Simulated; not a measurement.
A run. Input:

Input:
```yaml
crystal:
  lattice:
    - [4.2368776198, 0.0, 0.0]
    - [-2.1184388099, 3.6692436515, 0.0]
    - [0.0, 0.0, 12.2224559382]
  atoms:
    - { symbol: La, position: [0.0, 0.0, 0.1685919067] }
    - { symbol: La, position: [0.0, 0.0, 0.8314080933] }
    - { symbol: Si, position: [0.3333333333, 0.6666666667, 0.0051238955] }
    - { symbol: Si, position: [0.6666666667, 0.3333333333, 0.9948761045] }
    - { symbol: I, position: [0.3333333333, 0.6666666667, 0.6522815214] }
    - { symbol: I, position: [0.6666666667, 0.3333333333, 0.3477184786] }
kpoints:
  mp_grid: { grid: [11, 11, 4] }
  band_path:
    path:
      - [[0.0, 0.0, 0.0], [0.5, 0.0, 0.0], [0.3333333333, 0.3333333333, 0.0], [0.0, 0.0, 0.0], [0.0, 0.0, 0.5], [0.5, 0.0, 0.5], [0.3333333333, 0.3333333333, 0.5], [0.0, 0.0, 0.5]]  # Γ-M-K-Γ-A-L-H-A
      - [[0.5, 0.0, 0.5], [0.5, 0.0, 0.0]]  # L-M
      - [[0.3333333333, 0.3333333333, 0.5], [0.3333333333, 0.3333333333, 0.0]]  # H-K
    npoints: 12
hamiltonian:
  xc: r2scan
  pseudopotentials: { kind: paw }
scf:
  n_extra_bands: 12
  convergence: { dr2_threshold: 0.0000000001 }
  occupations: { method: gaussian, width: 0.05 }
checkpoint: { write: metal.run }
output:
  forces: true
  stress: true
  eigenvalues: true
  cutoff_correction: 700 eV
  dos:
    e_range: [-15.0, 12.0]
    de: 0.05
    nscf_kmesh: { grid: [17, 17, 5] }
    projected: { site_lists: { cell: [I, La, Si] } }
```

Output (shortened):

```
La: projections on atomic orbitals take those of the free atom [Kr 4d10] 4f0 5s2 5p6 5d1 6s2, of charge +0.00 (hamiltonian.pseudopotentials.projection_atoms) …
Pseudopotential: La, paw, valence charge 11
Pseudopotential: Si, paw, valence charge 4
Pseudopotential: I, paw, valence charge 17
Functional definition: r2SCAN
Crystal: 6 atoms, lattice volume = 190.012 Å³
Basis set: ecut = 500 eV, 4839 PW (Γ), exchange–correlation on 128×128×360 points (64 copies of the dense FFT grid, shifted against one another)
Bands: 44, of which v1, the nominal top of the filled ones, is band 32 counted from 1 (31 counted from 0)
Symmetry: 12 space group operations
Space group: P-3m1 (ITA 164), of the structure as read, at distance tolerance 5.7e-5 Å
k-points: 58 of 484
SCF iter   1: F=—  HF=-28871.094836 eV  |F-HF|=—  |Δ(HF+E_count)|=         —  Δρ=6.47e-3  dr2=1.82e-1  dr2_τ=1.77e-2  ethr=1.77e-3  ⟨swp⟩=7.6  Hψ=12338  notcnv=0  defer=16
preconditioner: auto → LDOS
SCF iter   2: F=—  HF=-28871.219921 eV  |F-HF|=—  |Δ(HF+E_count)|=   1.25e-1  Δρ=4.39e-3  dr2=2.05e-1  dr2_τ=2.32e-3  ethr=2.84e-4  ⟨swp⟩=5.9  Hψ=5433  notcnv=0  defer=402
SCF iter   3: F=—  HF=-28871.185787 eV  |F-HF|=—  |Δ(HF+E_count)|=   3.41e-2  Δρ=1.70e-3  dr2=1.52e-2  dr2_τ=1.51e-4  ethr=2.84e-4  ⟨swp⟩=5.3  Hψ=3721  notcnv=0  defer=402
SCF iter   4: F=—  HF=-28871.183027 eV  |F-HF|=—  |Δ(HF+E_count)|=   2.76e-3  Δρ=6.56e-4  dr2=1.33e-3  dr2_τ=2.23e-5  ethr=2.38e-5  ⟨swp⟩=2.3  Hψ=4983  notcnv=0  defer=396
SCF iter   5: F=—  HF=-28871.183146 eV  |F-HF|=—  |Δ(HF+E_count)|=   1.18e-4  Δρ=1.92e-4  dr2=1.11e-4  dr2_τ=3.16e-6  ethr=2.08e-6  ⟨swp⟩=2.0  Hψ=3419  notcnv=0  defer=396
SCF iter   6: F=—  HF=-28871.183168 eV  |F-HF|=—  |Δ(HF+E_count)|=   2.18e-5  Δρ=6.05e-5  dr2=6.83e-6  dr2_τ=1.37e-7  ethr=1.73e-7  ⟨swp⟩=2.1  Hψ=3804  notcnv=0  defer=396
SCF iter   7: F=—  HF=-28871.183172 eV  |F-HF|=—  |Δ(HF+E_count)|=   4.14e-6  Δρ=1.45e-5  dr2=5.35e-7  dr2_τ=6.03e-9  ethr=1.07e-8  ⟨swp⟩=2.0  Hψ=4020  notcnv=0  defer=396
SCF iter   8: F=—  HF=-28871.183243 eV  |F-HF|=—  |Δ(HF+E_count)|=   7.09e-5  Δρ=4.76e-6  dr2=5.85e-8  dr2_τ=6.20e-10  ethr=8.36e-10  ⟨swp⟩=2.0  Hψ=4063  notcnv=0  defer=396
SCF iter  11: F=-28871.183243 eV  HF=-28871.183243 eV  |F-HF|=8.73e-11  |Δ(HF+E_count)|=  4.55e-10  Δρ=1.82e-7  dr2=5.37e-11  dr2_τ=2.12e-12  ethr=1.00e-12  ⟨swp⟩=16.1  Hψ=16282  notcnv=0
SCF 1 converged in 11 iterations: F = -28871.183243 eV  dr2 = 5.37e-11
NSCF: frozen V_eff on 111 k-points
NSCF: frozen V_eff on 147 k-points
SCF converged after 11 iterations
Free energy (F): -28871.183243 eV
Harris-Foulkes:  -28871.183243 eV  (|F-HF|=8.73e-11)
Internal energy: -28871.179857 eV  (E = F + TS)
E sigma→0 (E₀):  -28871.181550 eV
Entropy (-TS):   -0.003386 eV (-0.564 meV/atom)
Estimated correction to a cutoff of 700 eV: -0.007560 eV
Fermi energy:    8.663995 eV
--- Per-component energies (eV) ---
  E_band       = -870.159909
  E_kinetic    = 842.844148
  E_local      = -4985.345656  (includes V_loc(G=0)·N_el)
  E_nonlocal   = 56.511317
  E_hartree    = 2433.786568
  E_xc         = -610.655203
  E_vxc        = -701.225627  (∫ρ·V_xc dr)
  E_paw        = -21592.281028  (= ΣΔE_a)
  E_vpaw       = -986.842750  (= ΣTr[D̂ρ^β])
  E_aug_tail   = -0.000064  (compensation charges beyond the density's cutoff)
  E_vtau       = 36.325482  (kinetic-family band-sum trace: ∫τ·v_τ [+ j·A + Jᵃ·Aᵃ] dr)
  E_ewald      = -5016.170204
  E_core_change = 0.130265  (= ΣΔE_core)
  E_smearing   = -0.003386  (= −TS)
  E_closure    =  0.000000  (closes the sum)
  Σ components = -28871.183243   (vs F -28871.183243, Δ=0.00e0)
  [band-id]    e_kinetic+e_local+e_nonlocal+2·e_hartree+e_vxc+e_vpaw+e_augmentation_tail+e_vtau = -870.160014   (vs E_band -870.159909, Δ=-1.05e-4)
--- Forces (eV/Å), atoms counted from 1 ---
  atom   1  La     0.00000000     0.00000000     0.00284856
  atom   2  La     0.00000000     0.00000000    -0.00284856
  atom   3  Si     0.00000000     0.00000000     0.00501835
  atom   4  Si     0.00000000     0.00000000    -0.00501835
  atom   5  I      0.00000000     0.00000000     0.00156426
  atom   6  I      0.00000000     0.00000000    -0.00156426
  max |Σ_I F_I| component: 4.63e-18 eV/Å
--- Stress (GPa, compression-positive) ---
       -0.001253       0.000000       0.000000
        0.000000      -0.001253       0.000000
        0.000000       0.000000      -0.001424
  P = ⅓ Tr σ = -0.0013 GPa (-0.013 kbar)
--- Band table (eV; the first three rows and the last of 58) ---
  k-point 0: bands = ["-37.9267", "-37.9267", "-37.9265", "-37.9265", "-37.9260", "-37.9259", "-37.9116", "-37.9116", "-37.9116", "-37.9116", "-25.3545", "-25.3397", "-9.1011", "-8.7780", "-8.5053", "-8.5053", "-8.4781", "-8.4781", "-5.2105", "-5.0088", …
  k-point 1: bands = ["-37.9267", "-37.9267", "-37.9265", "-37.9265", "-37.9260", "-37.9259", "-37.9116", "-37.9116", "-37.9116", "-37.9116", "-25.3545", "-25.3397", "-9.1003", "-8.7792", "-8.5053", "-8.5053", "-8.4781", "-8.4781", "-5.1855", "-5.0356", …
  k-point 2: bands = ["-37.9267", "-37.9267", "-37.9265", "-37.9265", "-37.9260", "-37.9259", "-37.9116", "-37.9116", "-37.9116", "-37.9116", "-25.3545", "-25.3397", "-9.0994", "-8.7803", "-8.5053", "-8.5053", "-8.4781", "-8.4781", "-5.1441", "-5.0788", …
  k-point 57: bands = ["-37.9269", "-37.9268", "-37.9267", "-37.9267", "-37.9256", "-37.9256", "-37.9113", "-37.9113", "-37.9111", "-37.9111", "-25.3138", "-25.3007", "-8.9389", "-8.8805", "-8.8057", "-8.7936", "-8.7523", "-8.5746", "-4.8050", "-4.7938", …
```

Cost: about 3 core-minutes (a rough figure) on shared cores.

The first step of the workflow began from a Materials Project structure, measured or hypothetical; the Crystallography Open Database copy checked does not list it. Whether it is the stable phase at ambient conditions was not checked. The r²SCAN relaxation kept the symmetry of its start; its stability against distortions is not shown here. A crystal of weakly bound layers computed without a dispersion correction: the cell and the soft elastic constants depend strongly on that. Spin–orbit coupling is left out wherever it is not named.

Potentials: the later of the program's two PAW sets.

The program is a plane-wave DFT code.
